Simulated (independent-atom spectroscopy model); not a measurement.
# X-ray fluorescence of HgC₄F₆

Material: HgC₄F₆, density 3.987 g/cm³ (from a cell in the Crystallography Open Database). Simulated primary fluorescence of a thick homogeneous sample (Sherman equation, xraylib cascade cross sections); no secondary enhancement or detector response. Only a fixed set of main lines is modelled (Kα, Kβ; from Sc Lℓ, Lη, Lα, Lβ1-4,6,15, Lγ1-3; from Gd Mα and Mβ, which are rough), and Siegbahn partners within 80 eV are merged at their weighted mean. Lines under 1 keV or 0.3 % are left out.

Input settings:

```yaml
task: "xrf"
elements: ["Hg", "C", "F"]
counts: [1, 4, 6]
density: 3.987   # g/cm^3
photon_energy: 59.54   # keV
incidence_angle: 45   # deg
take_off_angle: 45   # deg
```

Conditions: 59.54 keV photons, incidence 45°, take-off 45° from the surface.

```tsv
energy (keV)	assignment	relative intensity	depth (μm)
2.195	Hg Mα1,2	1.6	2.3
2.281	Hg Mβ	0.98	2.5
8.722	Hg Lℓ	4.1	17
9.899	Hg Lα2	11.1	24
9.989	Hg Lα1	100.0	24
10.647	Hg Lη	1.9	28
11.481	Hg Lβ6	2.0	34
11.561	Hg Lβ4	17.7	34
11.824	Hg Lβ1	89.7	36
11.923	Hg Lβ2,15	32.2	37
11.992	Hg Lβ3	21.9	38
13.830	Hg Lγ1	11.5	23
14.158	Hg Lγ2	3.2	25
14.262	Hg Lγ3	3.0	19
```

The depth is the 1/e sampling depth of each line in this geometry.

No peak is listed for C, F: its lines are not excited, lie outside the range or fall under the cut.
